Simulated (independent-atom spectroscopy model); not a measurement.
## Angle-resolved photoemission from 0.47 nm V on Si

Model calculation of the angle-resolved photoelectron peak ratio of a uniform film on a substrate, with effective attenuation lengths from TPP-2M inelastic mean free paths (nominal band gaps) corrected for elastic scattering by the single-scattering albedo, Dirac-Hartree-Slater cross sections, magic-angle geometry in the dipole approximation. Angles are from the surface normal. Film V (5.63 g/cm³) on Si (2.33 g/cm³), photon energy 9251.7 eV, peaks V 1s (film) and Si 1s (substrate).

Attenuation lengths: 5.07 nm for the film peak in the film, 9.18 nm for the substrate peak in the film and 12.1 nm in the substrate.

The ratio is R = R∞·[1 − exp(−d/(L_f cos θ))]/exp(−d/(L_s cos θ)), with L_f and L_s the first two lengths and R∞ = 3.511 the ratio of the bulk signals, which holds the third.

```
emission angle (°)  film/substrate ratio
                 0                 0.327
                10                 0.332
                20                 0.348
                30                 0.378
                40                 0.428
                45                 0.464
                50                 0.511
                55                 0.573
```
